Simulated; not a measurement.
An input:

Input:
```yaml
crystal:
  lattice:
    - [3.9350000156, 0.0, 0.0]
    - [-1.9675000078, 3.4078099774, 0.0]
    - [0.0, 0.0, 5.136]
  atoms:
    - { symbol: Ni, position: [0.0, 0.0, 0.0], spin: 2.0 }
    - { symbol: Ni, position: [0.0, 0.0, 0.5], spin: 2.0 }
    - { symbol: Sb, position: [0.3333333333, 0.6666666667, 0.25], spin: 0.0 }
    - { symbol: Sb, position: [0.6666666667, 0.3333333333, 0.75], spin: 0.0 }
kpoints:
  mp_grid: { grid: [7, 7, 5] }
hamiltonian:
  xc: r2scan
  pseudopotentials: { kind: paw }
magnetization: { spin_polarized: true }
scf:
  occupations: { method: gaussian, width: 0.05 }
relax:
  f_tol: 0.02
  max_steps: 150
  cell: {}
output: { eigenvalues: true, populations: true }
```

Q: How many symmetry operations and irreducible k-points will the run report?

A: 24 operations, 24 of 245 k-points.

Q: With a cutoff of 500 eV, how many plane waves at Γ?

A: 1729.

It took roughly 65 CPU-seconds on shared server cores.

Space group P6_3/mmc (NiAs type). The cell was relaxed with r²SCAN under the symmetry of its start. The workflow began spin-polarised and lost its moments. Scalar-relativistic: spin–orbit coupling is off unless named, which matters more the heavier the elements.

Potentials: the later of the program's two PAW sets.

The program is a plane-wave DFT code.
